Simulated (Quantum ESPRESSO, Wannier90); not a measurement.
**Rb2S (anti-fluorite): Wannier90 run**

Materials Project entry mp-8041; symmetrised, unrelaxed at this level. COD (Crystallography Open Database) has the formula in 2 space groups, this one among them (matched by group alone). Computed values, not measurements, from PBEsol: Quantum ESPRESSO (norm-conserving PseudoDojo potentials, cutoff 42 Ry, spinors with spin-orbit coupling) on a Γ-centred 6×6×6 mesh, then Wannier90. Density: 8×8×8 mesh, cold smearing 0.01 Ry.

```
begin unit_cell_cart
ang
    0.0000000000    3.8886600000    3.8886600000
    3.8886600000    0.0000000000    3.8886600000
    3.8886600000    3.8886600000    0.0000000000
end unit_cell_cart
mp_grid = 6 6 6
```

**Question.** Which shells of neighbouring k-points and which b-vectors and weights does Wannier90 pick for this cell and mesh?

**Answer.** 
```
 *---------------------------------- K-MESH ----------------------------------*
 +----------------------------------------------------------------------------+
 |                    Distance to Nearest-Neighbour Shells                    |
 |                    ------------------------------------                    |
 |          Shell             Distance (Ang^-1)          Multiplicity         |
 |          -----             -----------------          ------------         |
 |             1                   0.233217                      8            |
 |             2                   0.269295                      6            |
 |             3                   0.380841                     12            |
 |             4                   0.446576                     24            |
 |             5                   0.466433                      8            |
 |             6                   0.538590                      6            |
 |             7                   0.586915                     24            |
 |             8                   0.602162                     24            |
       ... (lines left out)
 +----------------------------------------------------------------------------+
 | The b-vectors are chosen automatically                                     |
 | The following shells are used:                       1                     |
 +----------------------------------------------------------------------------+
 |                        Shell   # Nearest-Neighbours                        |
 |                        -----   --------------------                        |
 |                          1               8                                 |
 +----------------------------------------------------------------------------+
 | Completeness relation is fully satisfied [Eq. (B1), PRB 56, 12847 (1997)]  |
 +----------------------------------------------------------------------------+
 |                  b_k Vectors (Ang^-1) and Weights (Ang^2)                  |
 |                  ----------------------------------------                  |
 |            No.         b_k(x)      b_k(y)      b_k(z)        w_b           |
 |            ---        --------------------------------     --------        |
 |             1         0.134648    0.134648   -0.134648     6.894658        |
 |             2         0.134648   -0.134648    0.134648     6.894658        |
 |             3        -0.134648    0.134648    0.134648     6.894658        |
 |             4         0.134648    0.134648    0.134648     6.894658        |
 |             5        -0.134648   -0.134648    0.134648     6.894658        |
 |             6        -0.134648    0.134648   -0.134648     6.894658        |
 |             7         0.134648   -0.134648   -0.134648     6.894658        |
 |             8        -0.134648   -0.134648   -0.134648     6.894658        |
```
